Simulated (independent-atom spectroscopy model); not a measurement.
Line intensities are computed for a thin foil, without absorption or detector efficiency. Only a fixed set of main lines is modelled (Kα, Kβ; from Sc Lℓ, Lη, Lα, Lβ1-4,6,15, Lγ1-3; from Gd Mα and Mβ, which are rough), and Siegbahn partners within 80 eV are merged at their weighted mean. Lines under 0.5 % are left out. Conditions: 120 keV beam, spectrum up to 40 keV.

Question: Every element of the compound shows at least one peak. Which elements are present, and in what ratio?

```tsv
energy (keV)	relative intensity
0.525	59.4
0.615	8.5
0.628	2.3
0.704	79.8
0.718	22.8
0.792	4.5
6.400	100.0
7.058	13.4
```

In this model the signal per atom, relative to the largest, is 0.552 for the peak at 0.525, 1.00 for the peak at 6.400.

Answer: Fe₁₃O₁₄. Assignments: 0.525 O Kα1,2, 0.615 Fe Lℓ, 0.628 Fe Lη, 0.704 Fe Lα1,2, 0.718 Fe Lβ1, 0.792 Fe Lβ3,4, 6.400 Fe Kα1,2, 7.058 Fe Kβ1,3. Intensity over signal per atom gives O 59.4/0.552 ≈ 110, Fe 100.0/1.00 ≈ 100, in the ratio 14 : 13.
